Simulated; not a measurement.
An input:

Input:
```yaml
crystal:
  lattice:
    - [0.0, 2.6799689342, 2.6799689342]
    - [2.6799689342, 0.0, 2.6799689342]
    - [2.6799689342, 2.6799689342, 0.0]
  atoms:
    - { symbol: Co, position: [0.0, 0.0, 0.0] }
    - { symbol: Si, position: [0.75, 0.75, 0.75] }
    - { symbol: Si, position: [0.25, 0.25, 0.25] }
kpoints:
  mp_grid: { grid: [13, 13, 13] }
basis: { xc_grid: 2 }
hamiltonian:
  xc: pbe
  pseudopotentials: { paw: { folder: ./paw }, kind: paw }
scf:
  occupations: { method: gaussian, width: 0.05 }
relax:
  f_tol: 0.01
  max_steps: 60
  cell: { stress_tol: 0.015 }
output: { eigenvalues: true }
```

**Question.** How many symmetry operations and irreducible k-points will the run report?

**Answer.** 48 operations, 84 of 2197 k-points.

**Question.** With a cutoff of 420 eV, how many plane waves at Γ?

**Answer.** 749.

It took around 10 core-seconds (rough) on shared server cores.

Space group Fm-3m (fluorite or antifluorite type). Symmetry was held in the PBE relaxation. No spin polarisation was allowed.

Potentials: the earlier of the program's two PAW sets.

The program is a plane-wave DFT code.
